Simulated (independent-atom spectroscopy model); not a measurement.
Model calculation of the angle-resolved photoelectron peak ratio of a uniform film on a substrate, with effective attenuation lengths from TPP-2M inelastic mean free paths (nominal band gaps) corrected for elastic scattering by the single-scattering albedo, Dirac-Hartree-Slater cross sections, magic-angle geometry in the dipole approximation. Angles are from the surface normal. Film TiN (4.81 g/cm³) on GaAs (5.32 g/cm³), photon energy 1486.7 eV, peaks Ti 2p3/2 (film) and Ga 2p3/2 (substrate).

Attenuation lengths: 1.70 nm for the film peak in the film, 0.726 nm for the substrate peak in the film and 0.826 nm in the substrate.

Problem. The model is R = R∞·[1 − exp(−d/(L_f cos θ))]/exp(−d/(L_s cos θ)), with L_f and L_s the lengths of the film and substrate peaks in the film, and R∞ = 1.040 the ratio of the two bulk signals. How thick is the film?

```tsv
emission angle (°)	film/substrate ratio
0	2.75
10	2.85
20	3.19
30	3.90
40	5.41
45	6.79
50	9.06
55	13.1
```

Solution. d = 1.2 nm. At normal emission 1 − exp(−d/L_f) = 0.506 and exp(−d/L_s) = 0.192, which gives R ≈ 2.75.
